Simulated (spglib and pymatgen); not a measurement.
```
CELL_PARAMETERS angstrom
      0.00000     4.67263     4.67263
      4.67263     0.00000     4.67263
      4.67263     4.67263     0.00000
ATOMIC_POSITIONS crystal
  Cs 0.25000 0.25000 0.25000
  Cs 0.75000 0.75000 0.75000
  Na 0.50000 0.50000 0.50000
  Bi 0.00000 0.00000 0.00000
  F  0.24453 0.24453 0.75547
  F  0.75547 0.75547 0.24453
  F  0.75547 0.24453 0.24453
  F  0.24453 0.75547 0.75547
  F  0.24453 0.75547 0.24453
  F  0.75547 0.24453 0.75547
```

Compute the reciprocal basis b1, b2, b3 (a_i·b_j = 2π δ_ij).

rows in 1/Å:
```
-0.6723   0.6723   0.6723
 0.6723  -0.6723   0.6723
 0.6723   0.6723  -0.6723
```

Zone volume 1.216 Å⁻³.

Reduce the Γ-centred 8×8×8 Monkhorst–Pack mesh by symmetry and time reversal: how many points are left?

29 of 512.

Which high-symmetry points and path would a band plot use?

Several could match; the one computed here: the path of Hinuma et al. (seekpath, lattice type cF2): Γ–X, X–U, K–Γ, Γ–L, L–W, W–X.

```csv
point,k1,k2,k3
Γ,0.0000,0.0000,0.0000
X,0.5000,0.0000,0.5000
U,0.6250,0.2500,0.6250
K,0.3750,0.3750,0.7500
L,0.5000,0.5000,0.5000
W,0.5000,0.2500,0.7500
```

Coordinates from mp-560790 of the Materials Project (computed, not measured). Worked out with spglib and pymatgen to 0.01 Å.
